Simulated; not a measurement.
### Question
Each is relaxed and computed with r²SCAN in a plane-wave PAW code. Which is the only metal?
A. YSiPt, Pnma (Y on 4c, Si on 4c, Pt on 4c)
B. SnSe, Pnma (Sn on 4c, Se on 4c)
C. Cu2SiTe3, Cc (Pearson symbol mS24)
D. SiC, 6H polytype

### Answer
A, YSiPt, Pnma (Y on 4c, Si on 4c, Pt on 4c). YSiPt: metal; Cu2SiTe3: gap 0.40 eV (indirect); SiC: gap 2.38 eV (indirect); SnSe: gap 1.01 eV (indirect). SiC has many polytypes, and 6H is one of the common ones at ambient conditions. Standing as an ambient phase not checked: YSiPt, Pnma (Y on 4c, Si on 4c, Pt on 4c); Cu2SiTe3, Cc (Pearson symbol mS24). Weakly bound layers, chains or molecules computed without a dispersion correction, so cells and soft constants are ill determined: SnSe, Pnma (Sn on 4c, Se on 4c). Perhaps ordered models of mixed-site phases: Cu2SiTe3, Cc (Pearson symbol mS24). All cells were relaxed under the symmetry of their starts (and spin orders); stability against distortions was not tested throughout. Rows with no word on spin ran without spin polarisation. Scalar-relativistic: spin–orbit coupling is off unless named, which matters more the heavier the elements.

Potentials: the earlier of the program's two PAW sets. The files were generated under PBE; for other functionals the program regenerates the frozen cores, and for LDA and PBEsol the local potential too.
